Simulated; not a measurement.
## Reading a calculation: AcP in the zincblende structure

Computed with an electronic-structure code (plane waves, PAW, 600 eV cutoff): PBEsol, scalar-relativistic, no spin polarisation, 6×6×6 k-mesh, Gaussian smearing of 0.05 eV. The datasets are the program's generated set soft_2.

The start was a prototype's sites filled with these elements, not a measured cell.

The relaxed structure (symmetry read at 0.01 Å). It takes space group F-43m (No. 216, cubic). The conventional cell has a = 6.787 Å, b = 6.787 Å, c = 6.787 Å, α = 90.00°, β = 90.00°, γ = 90.00°. Ac (site symmetry -43m) is surrounded by 4 P at 2.94 Å. Around P (site symmetry -43m) lie 4 Ac at 2.94 Å. (Neighbours are counted to 15 % beyond the shortest distance.)

Results at this level of theory:

- Volume: 39.07 Å³/atom
- Band gap: 1.19 eV
- Smallest direct gap: 1.45 eV
- f electrons (orthogonalised atomic orbitals): Ac 0.38
- Formation energy from the elements (0 K, uncorrected): -0.97 eV/atom
- Bulk modulus (Birch–Murnaghan): 45 GPa
- Pressure derivative B0′: 3.6
- Shear modulus (Hill): 4.1 GPa
- Young's modulus: 11.8 GPa
- Poisson's ratio: 0.46
- Elastically stable: barely (least eigenvalue 2.9 GPa), so the shear moduli are uncertain

Should it be a metal or an insulator?

Formal charges Ac³⁺, P³⁻ balance and leave closed shells on every ion, so a band insulator is expected, and the gap is 1.19 eV.

What kind of gap is it?

It is indirect: 1.19 eV, against 1.45 eV for the smallest direct gap. Within 0.6 eV of the edges the projected states are 71 % P 3p at the top of the valence band and 80 % Ac 6d at the bottom of the conduction band. The valence edge mixes anion p with metal states, so the bond is partly covalent and the gap isn't a plain transfer from P to Ac.

How stiff is it, in energy terms?

B0·V0 = 44.8 GPa × 39.07 Å³ = 10.93 eV/atom sets the scale: near the minimum ΔE ≈ ½ B0 V0 x², with x = V/V0 − 1, and a pressure of 0.4 GPa squeezes the volume by about 1 %. At the ends of the curve: x = −4.0 % predicts 8.7 meV/atom and the run gives 9.3; x = +4.0 % predicts 8.7 meV/atom and the run gives 8.2. The curve is steeper than the parabola on the compressed side and flatter on the expanded side: the bulk modulus rises with pressure.

Which Debye temperature follows from the elastic moduli?

K = 45 GPa and G = 4.1 GPa (Hill). With a density of 5.482 g/cm³ (mean mass 129.0 u, 39.07 Å³/atom), K = 44.8 and G = 4.05 GPa from the unrounded constants, v_l = √((K + 4G/3)/ρ) = 3030 m/s and v_t = √(G/ρ) = 860 m/s. The mean [(1/v_l³ + 2/v_t³)/3]^(−1/3) is 980 m/s, and θ_D = (ħ/k_B)(6π²/V)^(1/3) v_m ≈ 86 K, with V the volume an atom.

Semilocal functionals underestimate band gaps, commonly by a third or more. Spin–orbit coupling, which matters for such heavy elements, is left out.

Wall time of the runs with 2 atoms in the input, where recorded: PBEsol single point (5 runs), 1.2 to 4.5 s each; PBEsol elastic-constant run, 18 s. They ran on 4 threads of Intel Xeon Platinum 8559C (Emerald Rapids). Launch command: `dft run input.yaml --threads 4 --pin off --max-ram 4096MiB --backend cpu --events-out ev --progress --plain --runs-dir out`. Each time covers all that its run computed. The hosts were shared, so the times are rough. The program was a development build.
